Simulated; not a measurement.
# Polymorphs and borrowed structures of CaGa2P2

CaGa2P2 was placed in 6 structures, taken from a database of computed structures, borrowed from other compounds or built from prototypes, and relaxed with PBEsol and then r2SCAN+rVV10 in a plane-wave code, symmetry kept. Energies are static, from a final single point; gaps are the least over its mesh and special points. Computed values for non-magnetic cells; some structures come from databases, others from prototypes and may be hypothetical.

```json
{"start": "BaAg2O2 type (No. 141)", "ends in": "I4_1/amd", "volume (Å³/atom)": "21.55", "energy, r2SCAN+rVV10 (meV/atom)": "533", "gap, r2SCAN+rVV10 (eV)": "metal", "shaken (PBEsol)": "not tested"}
{"start": "database cell P6_3/mmc (10 atoms)", "ends in": "P6_3/mmc", "volume (Å³/atom)": "20.72", "energy, r2SCAN+rVV10 (meV/atom)": "0", "gap, r2SCAN+rVV10 (eV)": "0.40", "shaken (PBEsol)": "not tested"}
{"start": "BaCu2S2 type (No. 139)", "ends in": "I4/mmm", "volume (Å³/atom)": "20.59", "energy, r2SCAN+rVV10 (meV/atom)": "522", "gap, r2SCAN+rVV10 (eV)": "metal", "shaken (PBEsol)": "falls 140 meV"}
{"start": "CaGa2As2 type (No. 166)", "ends in": "R-3m", "volume (Å³/atom)": "20.75", "energy, r2SCAN+rVV10 (meV/atom)": "4", "gap, r2SCAN+rVV10 (eV)": "0.32", "shaken (PBEsol)": "returns (10 atoms)"}
{"start": "CaBe2N2 type (No. 140)", "ends in": "I4/mcm", "volume (Å³/atom)": "19.64", "energy, r2SCAN+rVV10 (meV/atom)": "663", "gap, r2SCAN+rVV10 (eV)": "metal", "shaken (PBEsol)": "not tested"}
{"start": "CaSi2Ni2 type (No. 139)", "ends in": "I4/mmm", "volume (Å³/atom)": "19.05", "energy, r2SCAN+rVV10 (meV/atom)": "309", "gap, r2SCAN+rVV10 (eV)": "metal", "shaken (PBEsol)": "undecided on its mesh"}
```
Energies count from the lowest cell; the last column tells what a randomly displaced small cell does when relaxed without symmetry, which tests only the distortions that fit it.

The two lowest cells, from database cell P6_3/mmc (10 atoms) and CaGa2As2 type (No. 166), differ by 4 meV an atom, too little for a functional to decide. Other structures, not tried here, could lie lower.

The falls are PBEsol's, in meV an atom on the shaken cell's own mesh; a cell that falls isn't a minimum, and its place in the table may change once it distorts.

The cells in order of energy (the first three):
- database cell P6_3/mmc (10 atoms): P6_3/mmc, 20.72 Å³ an atom. Around Ca lie 6 P at 2.90 Å; around Ga lie 3 P at 2.42 Å and 1 Ga at 2.44 Å; around P lie 3 Ga at 2.42 Å and 3 Ca at 2.90 Å.
- CaGa2As2 type (No. 166): R-3m, 20.75 Å³ an atom. Around Ca lie 6 P at 2.90 Å; around Ga lie 3 P at 2.42 Å and 1 Ga at 2.43 Å; around P lie 3 Ga at 2.42 Å and 3 Ca at 2.90 Å.
- CaSi2Ni2 type (No. 139): I4/mmm, 19.05 Å³ an atom. Ca has 2 Ga at 3.07 Å and 8 P at 3.19 Å; Ga has 1 Ga at 2.50 Å and 4 P at 2.52 Å and 1 Ca at 3.07 Å; P has 4 Ga at 2.52 Å and 4 Ca at 3.19 Å.

The lowest symmetric cell:
```
CELL_PARAMETERS angstrom
3.82713 0.00000 0.00000
-1.91357 3.31439 0.00000
0.00000 0.00000 16.33613
ATOMIC_POSITIONS crystal
Ca 0.00000 0.00000 0.00000
Ca 0.00000 0.00000 0.50000
Ga 0.66667 0.33333 0.82458
Ga 0.33333 0.66667 0.17542
Ga 0.33333 0.66667 0.32458
Ga 0.66667 0.33333 0.67542
P 0.66667 0.33333 0.38469
P 0.33333 0.66667 0.61531
P 0.33333 0.66667 0.88469
P 0.66667 0.33333 0.11531
```

The runs are scalar-relativistic, without spin-orbit coupling.

Wall times with 5 to 10 atoms in the input: r2SCAN+rVV10 single point (6 runs), 12 to 36 s each; PBEsol relaxation (9 runs), 14 s to 18 min each; r2SCAN+rVV10 relaxation (6 runs), 53 s to 2.5 min each. They ran on 2 to 4 threads of various AMD EPYC, Arm Neoverse and Intel Xeon processors. Launch command of the longest: `dft run input.yaml --threads 2 --pin off --max-ram 2211MiB --backend cpu --events-out ev --progress --plain --runs-dir out`. This isn't a like-for-like benchmark. The hosts were shared with other jobs. The program was a development build.
